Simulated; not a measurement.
Ti₂Cu (MoSi2 or CaC2 type, space group No. 139), r²SCAN (plane waves, PAW), all energies at zero smearing, with the estimated change up to a 700 eV cutoff added, with one set of potentials and settings (totals compare only within such a set). Cell of 3 atoms (2 Ti, 1 Cu): -11640.367 eV.

| element | reference phase | E (eV/atom) |
|---|---|---|
| Ti | P6/mmm, 3 atoms in the cell | -2504.3896 |
| Cu | Fm-3m, 1 atoms in the cell | -6631.2396 |

Formation energy per atom, worked out: (-11640.367 − 2×(-2504.3896) − 1×(-6631.2396))/3 = -0.116 eV/atom (-11 kJ per mol of atoms), at 0 K, without zero-point energy or fitted corrections.

Space group I4/mmm (MoSi2 or CaC2 type). The first step of the workflow began from a Materials Project structure, measured or hypothetical; the Crystallography Open Database copy checked does not list it. With Ti and Cu taken as one species the cell has the higher symmetry I4/mmm, so it may be an ordered model of a mixed-site phase. Whether it is the stable phase at ambient conditions was not checked. The cell was relaxed with r²SCAN under the symmetry of its start; whether a distortion lowers the energy is not shown. No spin polarisation was allowed. The references are the lowest solids computed at this level, not always the standard phases.

Potentials: the later of the program's two PAW sets.
